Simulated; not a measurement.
**CdS4 and its competing phases**

All numbers below come from an electronic-structure code, DFT PBE, scalar-relativistic, plane waves, PAW. Settings: cutoff 420 eV, Γ-centred meshes spaced at most about 0.3 Å⁻¹, and about 0.25 Å⁻¹ or finer for metals (2π included), Gaussian smearing. No spin polarisation.

Energies over the elements count from the elements' standard structures at the same level, with no fitted energy shifts.

These are static total energies at zero pressure. The reference form of S is held partly by dispersion forces, which this level lacks.

The competitors are the elements and 3 reference phases of this chemical system (from databases or known types: Cd2S, CdS, CdS2), relaxed at the same level; other known phases may be missing.

The candidate was reached from: Co4H type (P-3m1).

```
Cd S
1.0
     3.65174    0.00000    0.00000
    -1.82587    3.16250    0.00000
     0.00000    0.00000    8.37846
Cd S
1 4
Direct
  0.00000 0.00000 0.00000
  0.33333 0.66667 0.80677
  0.33333 0.66667 0.41366
  0.66667 0.33333 0.19323
  0.66667 0.33333 0.58634
```

The lowest competing mixture at this composition:

```json
{"phase": "S", "space group": "-", "source": "element", "share of atoms": "0.6000", "ΔE_f (eV/atom)": "-0.0011"}
{"phase": "CdS", "space group": "P6_3mc (No. 186)", "source": "COD", "share of atoms": "0.4000", "ΔE_f (eV/atom)": "-0.660"}
```

The lowest database cell of S (-0.0011) lies slightly below the reference, hence the non-zero entry.

**Question.** What are the hull's energy here, the candidate's formation energy and its margin?

**Answer.** The hull lies at -0.265 eV/atom, the weighted sum of the last column. The candidate has 0.413 eV/atom, which is 0.68 eV/atom above it. The candidate matches no cell in the subsets of the Crystallography Open Database and the Materials Project at hand. The margin is far too high for a likely synthesis.
